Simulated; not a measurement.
A starting guess for CsI:

```xyz
2
Lattice="4.5667 0.0000 0.0000 0.0000 4.5667 0.0000 0.0000 0.0000 4.5667" Properties=species:S:1:pos:R:3 pbc="T T T"
Cs     0.0000     0.0000     0.0000
I      2.2833     2.2833     2.2833
```

Problem. What pressure does plane-wave PAW r²SCAN find here?

Solution. 0.4 GPa.

Problem. Cell and atoms are relaxed under the start's symmetry. What changes?

Solution. The volume grows by 2.8 % and the energy changes by -2 meV/atom; space group Pm-3m. Structure at the end of this first relaxation, on a coarse k-mesh:
```xyz
2
Lattice="4.6091 0.0000 0.0000 0.0000 4.6091 0.0000 0.0000 0.0000 4.6091" Properties=species:S:1:pos:R:3 pbc="T T T"
Cs     0.0000     0.0000     0.0000
I      2.3046     2.3046     2.3046
```

The cell was relaxed with r²SCAN under the symmetry of its start. Scalar-relativistic: spin–orbit coupling is off unless named, which matters more the heavier the elements.

Potentials: the later of the program's two PAW sets.
